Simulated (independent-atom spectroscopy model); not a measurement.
## X-ray reflectivity of C / SiO₂

Model calculation of the specular X-ray reflectivity by Parratt recursion with Névot-Croce roughness and Henke factors; no beam divergence or background; θ is the grazing angle of incidence, not 2θ. Photon energy 8047.8 eV; layers from the top.

```csv
layer,density (g/cm³),thickness (nm),roughness of its top (nm)
C,2.11,2.52,0.42
SiO₂,2.2,substrate,0.84
```

```tsv
θ (°)	log₁₀ R
0.1	0.00
0.15	-0.01
0.2	-0.02
0.25	-0.96
0.3	-1.50
0.35	-1.87
0.4	-2.17
0.45	-2.42
0.5	-2.65
0.55	-2.84
0.6	-3.02
0.65	-3.19
0.7	-3.34
0.75	-3.48
0.8	-3.61
0.85	-3.74
0.9	-3.85
0.95	-3.96
1	-4.07
1.05	-4.17
1.1	-4.26
1.15	-4.36
1.2	-4.44
1.25	-4.53
1.3	-4.62
1.35	-4.70
1.4	-4.78
1.45	-4.86
1.5	-4.94
1.55	-5.02
1.6	-5.10
1.65	-5.18
1.7	-5.26
1.75	-5.34
1.8	-5.41
1.85	-5.49
1.9	-5.57
1.95	-5.64
2	-5.72
2.05	-5.79
2.1	-5.87
2.15	-5.94
2.2	-6.02
2.25	-6.09
2.3	-6.17
2.35	-6.24
2.4	-6.32
2.45	-6.39
2.5	-6.46
2.55	-6.54
2.6	-6.61
2.65	-6.68
2.7	-6.76
2.75	-6.83
2.8	-6.91
2.85	-6.98
2.9	-7.06
2.95	-7.13
3	-7.21
3.05	-7.28
```

The reflectivity stays below one half from 0.25° on. Away from its ends the grid shows no minima deeper than 0.02 in log₁₀ R, and log₁₀ R is -7.3 at 3.05°.
